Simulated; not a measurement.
NiF2 (rutile, P4_2/mnm), DFT-PBE with PAW potentials. The conduction-band minimum lies at Y, with 1 equivalent valley. Second derivatives d²E/dk² of the lowest band at one valley (eV·Å²), along Cartesian directions:

```tsv
direction	d²E/dk²
[100]	4.869
[010]	2.655
[001]	3.005
[110]	3.761
[101]	3.937
[011]	2.829
```

**Question.** Find the principal effective masses, the density-of-states mass and the conductivity mass.

**Answer.** Off-diagonal terms follow from H_xy = H[110] − (H_xx + H_yy)/2, and m*/mₑ = 7.620 eV·Å² over each eigenvalue: 1.6, 2.5, 2.9. One valley's DOS mass (m₁m₂m₃)^(1/3) = 2.2, conductivity mass 3/(Σ 1/mᵢ) = 2.2 mₑ.

**Question.** What effective density of states Nc follows at 300 K for parabolic valleys?

**Answer.** Nc = 2.509e19 × 1 × (2.2)^(3/2) ≈ 8.2e19 cm⁻³.

The workflow started from an entry of the Crystallography Open Database (COD). Whether it is the stable phase at ambient conditions was not checked. The PBE relaxation kept the symmetry of its start, as lowered by the spin order; its stability against distortions is not shown here. Spin order of the final state: antiferromagnetic, chosen from 5 collinear starts compared on coarse meshes (ties went to the first, and starts can fall back to one state), not a proven ground state. No Hubbard U is applied. Point labels and valley counts follow the cell and symmetry of the run, lower than the named group.

Potentials: the later of the program's two PAW sets.

Edges and masses are those of Kohn–Sham bands, whose gap is no quasiparticle gap.
